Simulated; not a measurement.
Mo₂CO₂:
```
CELL_PARAMETERS angstrom
      2.87697     0.00000     0.00000
     -1.43849     2.49153     0.00000
      0.00000     0.00000    37.00000
ATOMIC_POSITIONS crystal
  O  0.00000 0.00000 0.43002
  Mo 0.66667 0.33333 0.46289
  C  0.00000 0.00000 0.50000
  Mo 0.33333 0.66667 0.53711
  O  0.00000 0.00000 0.56998
```
The layer is periodic in x and y and isolated along z.

Relaxed with PBE. Special points in fractions of this cell's reciprocal vectors: Γ (0.000, 0.000, 0.000); M (0.500, 0.000, 0.000); K (0.333, 0.333, 0.000).

**Question.** List the band energies nearest the Fermi level at these points for PBE with spin–orbit coupling (plane waves, PAW).

**Answer.** In eV from the Fermi level; about four levels below and three above (degenerate sets whole), none deeper than 8.9 eV; points with the same levels are listed once.

| k | below | above |
|---|---|---|
| Γ | -0.19 -0.19 -0.09 -0.09 | 1.44 1.44 2.09 2.09 |
| M | -2.01 -2.01 -1.38 -1.38 | 0.22 0.22 2.24 2.24 |
| K | -0.63 -0.63 -0.49 -0.49 | 1.60 1.60 1.61 1.61 |

Space group P-3m1 (M2XT2 MXene (hcp sites)-type). The layer was typed in or built on a layer type; whether it exists free-standing was not checked. The PBE relaxation kept the symmetry of its start; its stability against distortions is not shown here. The run is not spin-polarised. No Hubbard U is applied.

Potentials: the later of the program's two PAW sets.
